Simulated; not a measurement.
# Electric field gradients in LiVO2F2

The cell is a computed structure from the Materials Project (it need not be an observed phase), atoms as given.

Space group P2 (No. 3); a = 5.9663, b = 5.9593, c = 8.2907 Å, β = 90.43°.

| site | Wyckoff | site symmetry | x | y | z |
| --- | --- | --- | --- | --- | --- |
| Li1 | 2e | 1 | 0.7520 | 0.7576 | 0.6329 |
| Li3 | 2e | 1 | 0.2514 | 0.2545 | 0.1368 |
| V5 | 2e | 1 | 0.7331 | 0.9722 | 0.2342 |
| V7 | 1a | 2 | 0.0000 | 0.7605 | 0.0000 |
| V8 | 1b | 2 | 0.0000 | 0.2739 | 0.5000 |
| O9 | 2e | 1 | 0.2299 | 0.9769 | 0.9847 |
| O11 | 2e | 1 | 0.5395 | 0.7848 | 0.2685 |
| O13 | 2e | 1 | 0.9837 | 0.7799 | 0.2232 |
| O15 | 2e | 1 | 0.0112 | 0.2114 | 0.7068 |
| F17 | 2e | 1 | 0.7902 | 0.5272 | 0.9740 |
| F19 | 2e | 1 | 0.7795 | 0.4830 | 0.5154 |
| F21 | 2e | 1 | 0.5417 | 0.2219 | 0.2326 |
| F23 | 2e | 1 | 0.7705 | 0.0093 | 0.4872 |

One atom of each set is listed.

Computed with an electronic-structure code: DFT, r2SCAN, plane waves and PAW, scalar-relativistic, 500 eV cutoff, Γ-centred 4×4×3 k-points, Fermi–Dirac smearing 0.02 eV.

V_zz is the principal component of the electric field gradient with the largest magnitude, η = (V_xx − V_yy)/V_zz and C_Q = eQV_zz/h.

6Li: I = 1, Q = -0.8080 mb; ⁵¹V: I = 7/2, Q = -52.00 mb; ¹⁷O: I = 5/2, Q = -25.58 mb. Quadrupole moments are those of Pyykkö's year-2017 table.

```csv
site,atoms,first shell,"V_xx, V_yy, V_zz (10²¹ V/m²)",η,C_Q (MHz)
Li1,2,"2 F at 1.91–1.93 Å, 2 O at 1.93–1.97 Å; also 1 F at 3.15 Å, 1 O at 3.17 Å","0.015, 0.047, -0.062",0.50,0.001
Li3,2,"2 F at 1.88–1.91 Å, 2 O at 2.06–2.08 Å; also 1 O at 3.33 Å","-0.012, -0.063, 0.075",0.67,-0.001
V5,2,"3 O at 1.63–1.89 Å, 2 F at 1.88–2.12 Å; also 1 O at 2.14 Å","0.63, 6.31, -6.93",0.82,8.72
V7,1,"4 O at 1.86–1.89 Å, 2 F at 1.88 Å","1.47, 3.24, -4.71",0.38,5.92
V8,1,"2 O at 1.76 Å, 4 F at 1.82–2.09 Å","8.15, 11.17, -19.32",0.16,24.3
O9,2,"2 V at 1.83–1.89 Å, 1 Li at 2.08 Å","1.31, 2.28, -3.60",0.27,2.22
O11,2,"1 V at 1.63 Å, 1 Li at 1.93 Å, angle 140°","0.50, 1.58, -2.08",0.52,1.29
O13,2,"2 V at 1.86–1.89 Å, 1 Li at 1.97 Å","0.78, 1.11, -1.89",0.18,1.17
O15,2,"2 V at 1.76–2.14 Å, 1 Li at 2.06 Å; also 1 Li at 3.17 Å","0.41, 3.73, -4.13",0.80,2.56
F17,2,"1 V at 1.88 Å, 1 Li at 1.88 Å, angle 141°","-3.78, -4.62, 8.40",0.10,–
F19,2,"1 V at 1.82 Å, 1 Li at 1.91 Å, angle 133°","-1.57, -7.21, 8.78",0.64,–
F21,2,"1 V at 1.88 Å, 1 Li at 1.91 Å, angle 129°","-1.25, -6.34, 7.59",0.67,–
F23,2,"1 Li at 1.93 Å, 2 V at 2.09–2.12 Å","0.27, 4.99, -5.26",0.90,–
```

At O9 V_zz stands upright on the plane through its three neighbours (within 9°).

F has no stable isotope with a ground-state quadrupole moment in the table, so no C_Q is given.

At this cell the r2SCAN pressure is -7 GPa, so with r2SCAN the cell would shrink if it were relaxed. The entry's cell may itself be off. The largest force is 1.5 eV/Å, so the atoms aren't at the calculated equilibrium and relaxing them would move these values. With these PAW files V_zz is typically within 2 to 3 % of all-electron values, but misses above 10 % occur on Li.

The run behind this (24 atoms in its input) took 2.2 min of wall time on one thread of Intel Xeon Platinum 8488C (Sapphire Rapids). The command was `dft run input.yaml --threads 1 --pin off --max-ram 2560MiB --backend cpu --events-out ev --progress --plain --runs-dir out`. The host was shared with other jobs. The program was a development build.
